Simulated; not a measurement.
Consider the following.

AlN:
```xyz
2
Lattice="0.0000 2.1825 2.1825 2.1825 0.0000 2.1825 2.1825 2.1825 0.0000" Properties=species:S:1:pos:R:3 pbc="T T T"
Al     0.0000     0.0000     0.0000
N      1.0913     1.0913     1.0913
```

This is the HSE06-relaxed structure.

Question: All from plane-wave PAW HSE06, unless another level is named. Estimate the smallest direct gap on the standard path.

Answer: 5.58 eV.

Question: Next, the band gap?

Answer: 4.56 eV (indirect).

Question: Next, the valence-band maximum?

Answer: at Γ.

Question: Next, the conduction-band minimum?

Answer: at X (3 equivalent valleys).

Space group F-43m (zinc blende). The HSE06 relaxation kept the symmetry of its start. The hybrid was solved on a coarse mesh, the path and, where they were found, the r²SCAN edge points; its band edges are the extreme levels among these.

Potentials: the earlier of the program's two PAW sets. The files were generated under PBE; for other functionals the program regenerates the frozen cores, and for LDA and PBEsol the local potential too.
